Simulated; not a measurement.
## zircon-structured CeSiO₄

Computed with an electronic-structure code (plane waves, PAW, 420 eV cutoff): PBE, scalar-relativistic, no spin polarisation, Γ-centred 6×6×6 mesh, 0.05 eV Gaussian smearing; PAW files: the program's generated set soft_2.

```
CELL_PARAMETERS angstrom
-3.52896 3.52896 3.13531
3.52896 -3.52896 3.13531
3.52896 3.52896 -3.13531
ATOMIC_POSITIONS crystal
Si 0.50000 0.50000 0.00000
Si 0.25000 0.75000 0.50000
Ce 0.75000 0.25000 0.50000
Ce 0.00000 0.00000 0.00000
O 0.15217 0.33068 0.82148
O 0.59783 0.91932 0.67852
O 0.24080 0.91932 0.32148
O 0.50920 0.33068 0.17852
O 0.66932 0.84783 0.17852
O 0.08068 0.75920 0.67852
O 0.08068 0.40217 0.32148
O 0.66932 0.49080 0.82148
```

The start was a prototype's sites filled with these elements; the Crystallography Open Database holds the compound in this structure.

Cell and atoms are those of this level's equilibrium.

The cell has space group I4_1/amd (read at 0.01 Å). In it the stress is 0.03, 0.03, 0.00, 0.00, 0.00, 0.00 GPa and the largest force component 0.000 eV/Å. Each change below starts from this cell, without further relaxation. Stress is in GPa, positive in compression, in the order xx, yy, zz, yz, xz, xy; energies are counted from the cell above.

Problem. One atom was moved along a Cartesian axis, and these forces appeared. Which atom, and about how far?
| atom | Fx (eV/Å) | Fy | Fz |
| --- | --- | --- | --- |
| Si1 | 0.000 | 0.021 | 0.000 |
| Si2 | 0.000 | -0.651 | -0.029 |
| Ce3 | 0.000 | -0.064 | 0.000 |
| Ce4 | 0.000 | 0.129 | 0.001 |
| O5 | 0.000 | -0.006 | -0.001 |
| O6 | 0.000 | 0.259 | 0.157 |
| O7 | 0.000 | 0.234 | -0.132 |
| O8 | 0.000 | -0.006 | 0.001 |
| O9 | 0.000 | -0.008 | 0.000 |
| O10 | -0.002 | 0.050 | 0.002 |
| O11 | 0.002 | 0.050 | 0.002 |
| O12 | 0.000 | -0.008 | 0.000 |

Solution. Atom 2 (Si) is moved by 0.02 Å along y; the energy changes by 6.5 meV per cell.

Problem. What happens when atom 8 (O) is moved by 0.12 Å along x?

Solution. The energy changes by 30.2 meV per cell, and the force on it along the shift is -0.508 eV/Å (−F/u = 4.23 eV/Å²). Stress: -0.02, -0.11, -0.03, 0.07, 0.26, -0.21.
```
atom  Fx (eV/Å)      Fy      Fz
 Si1      0.307   0.063  -0.052
 Si2     -0.050   0.002   0.001
 Ce3     -0.034  -0.018   0.004
 Ce4      0.105   0.004   0.005
  O5     -0.092   0.012   0.000
  O6      0.043   0.001   0.002
  O7     -0.017  -0.001   0.002
  O8     -0.508  -0.058   0.037
  O9      0.051  -0.107   0.177
 O10      0.066   0.074   0.075
 O11      0.074  -0.077  -0.082
 O12      0.055   0.106  -0.168
```
In a harmonic crystal the energy would rise by −½F·u = ½ × 4.23 × 0.12² eV = 30.5 meV, which matches.

Problem. A single strain component, atoms carried along, gave the stress -3.35, -0.12, -1.22, 0.00, 0.00, 0.00. Which component, and about how large?

Solution. An engineering strain of 1 % in xx; the energy changes by 16.5 meV per cell.

Problem. A single strain component, atoms carried along, gave the stress 0.06, 0.03, 0.02, 0.00, 1.10, 0.00. Which component, and about how large?

Solution. An engineering strain of -1 % in xz; the energy changes by 5.6 meV per cell.

Problem. All atoms and the cell are disturbed at random:
```xyz
12
Lattice="-3.5828 3.5936 3.1721 3.6079 -3.5984 3.2058 3.4583 3.4739 -3.1775" Properties=species:S:1:pos:R:3 pbc="T T T"
Si    0.0288   -0.0758    3.1549
Si    3.4920    0.0004    1.6843
Ce   -0.2286    3.5755    1.5881
Ce    0.2334   -0.0725   -0.0519
O     3.5734    2.1685   -0.9881
O     3.6262    1.3105    2.7212
O     3.5840   -1.4217    2.6895
O    -0.0719    1.4250    2.0217
O     1.2802   -0.1321    4.2610
O     4.7185   -0.1413    0.4994
O     2.0987   -0.0662    0.5813
O     2.2856    3.5806    1.0629
```
Give the energy change, the stress and the forces.

Solution. 2625.9 meV per cell; stress 4.45, -4.01, -2.22, 4.14, -0.98, 2.96 GPa. The gap on the mesh goes from 1.50 eV to 1.21 eV.
```tsv
atom	Fx (eV/Å)	Fy	Fz
Si1	-1.384	3.989	0.791
Si2	2.139	-2.584	-1.587
Ce3	3.595	-1.661	0.424
Ce4	-5.668	2.584	0.079
O5	-0.266	-0.818	-1.480
O6	-0.920	-2.933	-1.080
O7	-0.485	3.204	-1.020
O8	0.543	-2.942	1.635
O9	0.253	0.497	-0.955
O10	-1.672	0.600	1.170
O11	4.260	0.573	2.197
O12	-0.396	-0.509	-0.173
```

Spin–orbit coupling, which matters for such heavy elements, is left out. The relaxed cell is 4 % larger in volume than the cell of this structure in the Crystallography Open Database (12.49 Å³/atom, 2000).

Cost: 6 timed runs behind this (PBE single point; inputs of 12 atoms) took 7.4 to 35 s of wall time each (median 26 s), on 4 threads of Arm Neoverse V1. Launch command: `dft run input.yaml --threads 4 --pin off --max-ram 8192MiB --backend cpu --events-out ev --progress --plain --runs-dir out`. The hosts were shared with other jobs. The program was a development build.
